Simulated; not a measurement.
A calculation with the unnamed code. Plane-wave DFT: natural occupations of the f shells on orthogonalised atomic orbitals at the end of the run, rising, by spin; atoms or cell relaxed as the task says.

```
cell
1.0
    -3.8793    3.8793    0.0000
     3.8793    3.8793    0.0000
     0.0000    0.0000   -7.2658
Gd Sc Ti Si
1 3 4 4
Direct
  0.2509 0.7476 0.3493
  0.7423 0.2450 0.3513
  0.2538 0.2473 0.6517
  0.7475 0.7464 0.6511
  0.4964 0.4981 0.0062
  0.0080 0.0017 0.9939
  0.9959 0.4951 0.0003
  0.5041 0.9967 0.0018
  0.2570 0.7534 0.7669
  0.7476 0.2513 0.7671
  0.7481 0.7474 0.2324
  0.2539 0.2491 0.2333
```

Starting moments (μB): Gd 7, Ti number 1 -0.34, Ti number 2 -0.34, Ti number 3 0.34, Ti number 4 0.34; others 0.

cell charge: 0 e
spin: collinear
scf start: atoms
lower state search: off
functional: PBEsol
wave cutoff: 420 eV
k mesh: 4, 4, 4
k shift: 0, 0, 0 mesh steps
gaussian smearing: 0.05 eV
task: relax cell and atoms

How are the f shells occupied at the end?



```tsv
shell atom	shell element	shell spin	shell occupation 1 (e)	shell occupation 2 (e)	shell occupation 3 (e)	shell occupation 4 (e)	shell occupation 5 (e)	shell occupation 6 (e)	shell occupation 7 (e)
1	Gd	up	1	1	1	1	1	1	1
1	Gd	down	0.01	0.01	0.01	0.02	0.02	0.02	0.02
```

Caveats: Gd without a U keeps its half-filled shell, but its 4f levels lie too near the Fermi level; occupations loosely converged; open f or d shells may hold a state above the lowest.

Run time: the PBEsol cell relaxation behind this (12 atoms in its input) needed 2.8 min on 8 threads of Arm Neoverse V2, with a peak memory of 1.7 GiB. Launch command: `dft run input.yaml --threads 8 --pin off --max-ram 14336MiB --backend cpu --events-out ev --progress --plain --runs-dir out`. The host was shared with other jobs. The program was a development build.
